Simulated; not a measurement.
The relaxed structure here is a generated cell of Nb: the first start was made by placing the elements on the sites of a structure type, and the end was not matched to a known phase here, so it may be hypothetical. Known forms of Nb include space group No. 229.

The end point of a relaxation of Nb. Space group Pa-3 (No. 205). All values below come from PBE (plane waves to 420 eV, PAW, scalar-relativistic).

```cif
data_Nb8
_chemical_formula_sum 'Nb8'
_space_group_name_H-M_alt 'Pa-3'
_space_group_IT_number 205
_space_group_name_Hall '-P 2ac 2ab 3'
_cell_length_a 5.30410
_cell_length_b 5.30410
_cell_length_c 5.30410
_cell_angle_alpha 90.000
_cell_angle_beta 90.000
_cell_angle_gamma 90.000
loop_
_atom_site_label
_atom_site_type_symbol
_atom_site_symmetry_multiplicity
_atom_site_Wyckoff_symbol
_atom_site_fract_x
_atom_site_fract_y
_atom_site_fract_z
_atom_site_occupancy
Nb1 Nb 8 c 0.16379 0.16379 0.16379 1
```

| Quantity | Value |
|---|---|
| Volume per atom | 18.65 Å³ |
| Band gap | no gap (metallic) |
| Density of states at the Fermi level | about 1.2 states/eV/atom (0.05 eV Fermi–Dirac broadening, 9×9×9 k-mesh) |
| Shortest distances | Nb–Nb 2.81 Å |
| k-mesh | 9×9×9 |

Band energies at high-symmetry points (eV from the Fermi level; labels of this space group; no spin-orbit coupling), from −5 eV up to 1.0 eV:

```json
[
 {"point": "Γ", "energies": "-2.97 -2.97 -2.97 -2.77 -2.77 -2.77 -1.85 -1.85 -1.85 -1.60 -1.60 -1.60 -0.49 -0.49 -0.49 -0.38 -0.38 -0.38 -0.31 -0.31 0.02 0.02 0.02 0.14"},
 {"point": "X", "energies": "-4.40 -4.40 -3.45 -3.45 -2.87 -2.87 -2.43 -2.43 -1.65 -1.65 -1.54 -1.54 -1.35 -1.35 -1.22 -1.22 -0.56 -0.56 0.20 0.20 0.38 0.38 0.49 0.49"},
 {"point": "M", "energies": "-3.43 -3.43 -3.43 -3.43 -3.01 -3.01 -3.01 -3.01 -2.09 -2.09 -2.09 -2.09 -1.05 -1.05 -1.05 -1.05 -0.26 -0.26 -0.26 -0.26 0.37 0.37 0.37 0.37"},
 {"point": "R", "energies": "-2.93 -2.93 -2.93 -2.93 -2.90 -2.90 -2.90 -2.90 -2.59 -2.59 -2.59 -2.59 -1.08 -1.08 -1.08 -1.08 -0.44 -0.44 -0.44 -0.44 -0.37 -0.37 -0.37 -0.37"},
 {"point": "X1", "energies": "-4.40 -4.40 -3.45 -3.45 -2.87 -2.87 -2.43 -2.43 -1.65 -1.65 -1.54 -1.54 -1.35 -1.35 -1.22 -1.22 -0.56 -0.56 0.20 0.20 0.38 0.38 0.49 0.49"}
]
```

No spin polarisation in the result.

The run could not lose the symmetry of its start: the end is stationary, and may be a saddle point rather than a minimum.
